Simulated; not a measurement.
Values for one crystal, relaxed and computed with PBEsol in a plane-wave PAW code; other levels are named.

| Property | Result |
|---|---|
| Volume per atom | 36.29 Å³ |
| Electronic character | metallic (no gap) |
| Poisson's ratio | 0.34 |
| Zero-point energy | 16.3 meV/atom |
| Density of states at the Fermi level | 0.47 states/eV per atom (mean over ±0.08 eV) |
| Mechanical stability | stable (all eigenvalues of C positive) |
| Debye temperature from the elastic constants | 165 K |

Problem. Which compound is it?
A. K, bcc (W type)
B. Y, bcc (W type)
C. In, body-centred tetragonal
D. Na, bcc (W type)

Solution. D, Na, bcc (W type)

Space group Im-3m (bcc (W type)). Symmetry was held in the PBEsol relaxation; phonons on a q-mesh show no instability. As this level gives no gap, shear constants depend on the k-mesh and smearing (Fermi–Dirac, 0.1 eV here).

Potentials: the earlier of the program's two PAW sets. The files were generated under PBE; for other functionals the program regenerates the frozen cores, and for LDA and PBEsol the local potential too.
